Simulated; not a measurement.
Computed with an electronic-structure code (plane waves, PAW, 420 eV cutoff): PBE, scalar-relativistic, collinear spin, Γ-centred 8×8×8 mesh, 0.05 eV Gaussian smearing; PAW files: the program's generated set soft_2.

A crystal of composition XTe, relaxed at this level of theory, gives this pattern between 10° and 80°.

Cu Kα1 powder pattern (kinematic, no thermal factors).
| 2θ (°) | relative intensity |
| --- | --- |
| 21.94 | 100 |
| 25.39 | 8 |
| 36.21 | 79 |
| 42.74 | 54 |
| 44.74 | 3 |
| 52.13 | 14 |
| 57.22 | 23 |
| 58.85 | 4 |
| 65.12 | 29 |
| 69.62 | 18 |
| 76.84 | 9 |

Q: Which lattice and cell does the pattern come from?

A: Cubic, space group F-43m (No. 216), a = 7.012 Å, b = 7.012 Å, c = 7.012 Å, α = 90.00°, β = 90.00°, γ = 90.00°. The line positions fix the lattice at most, not the space group, and lines under 1 % of the strongest aren't listed; this is the group of the computed cell.

A compound XTe has these computed properties.

```yaml
Band_gap: zero (metallic)
Density_of_states_at_the_Fermi_level: 3.1 states/(eV·atom)
Magnetic_state: ferromagnetic (the only order tried)
Site_spin_moments: X 1.76 μB
Spin_moment_of_the_cell: 2.94 μB
Bader_charges: X 1.35; Te -1.35 e
f_electrons_orthogonalised_atomic_orbitals: X 1.97
Formation_energy_from_the_elements_0_K_uncorrected: 0.32 eV/atom (unstable against the elements)
```

Sites: X on 4a, Te on 4d.

Q: Which element is X?
A. Bi
B. Pa
C. Th
D. At

A: B. X is Pa, so the compound is PaTe.

This is a trial structure: such lanthanide and actinide compounds mostly take the rock-salt structure.

Spin–orbit coupling, which matters for such heavy elements, is left out. The run wasn't fully tested for a lower electronic state. Site moments are of spin, integrated over atomic spheres. No antiparallel order was tried.

Cost: 6 of the runs behind this (inputs of 2 atoms) needed 12 s to 2.5 min of wall time each (median 29 s), on 2 threads of Arm Neoverse V1. Launch command: `dft run input.yaml --threads 2 --pin off --max-ram 3072MiB --backend cpu --events-out ev --progress --plain --runs-dir out`. The hosts were shared with other jobs. The program was a development build.
